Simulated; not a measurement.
SnS:
Space group Cmcm (No. 63); a = 4.1181 Å, b = 11.8363 Å, c = 4.1178 Å, α = β = γ = 90.00°

```tsv
atom	site	symmetry	x	y	z
Sn	4c	m2m	0.0000	0.1285	0.2500
S	4c	m2m	0.0000	0.3482	0.2500
```
(The calculation used a cell of 4 atoms; values per cell refer to that cell.)

Relaxed at zero pressure with the unnamed program at the PBE level (PAW).

Task: The volume is raised by 6 % and shape and atoms relax at that volume. What pressure results, and how do the axes share the change?

Result: -0.9 GPa; a 0.8 %, b 4.5 %, c 0.7 %; the energy rises by 5 meV/atom.

Task: Give the new structure.

Result: 
Space group Cmcm (No. 63); a = 4.1503 Å, b = 12.3670 Å, c = 4.1451 Å, α = 90.00°, β = 90.00°, γ = 90.00°

```csv
atom,site,symmetry,x,y,z
Sn,4c,m2m,0.0000,0.1340,0.2500
S,4c,m2m,0.0000,0.3438,0.2500
```

The phase is kept; no other phase was compared at this pressure.

The first step of the workflow began from a Materials Project structure, measured or hypothetical; the Crystallography Open Database files this formula in space group No. 63, but the cells were not matched. It is not the phase usual at ambient conditions (space group No. 62). The cell was relaxed with PBE under the symmetry of its start; its stability against distortions is not shown here. A crystal of weakly bound layers computed without a dispersion correction: the cell and the soft elastic constants depend strongly on that. Spin–orbit coupling is left out wherever it is not named.

Potentials: the later of the program's two PAW sets.
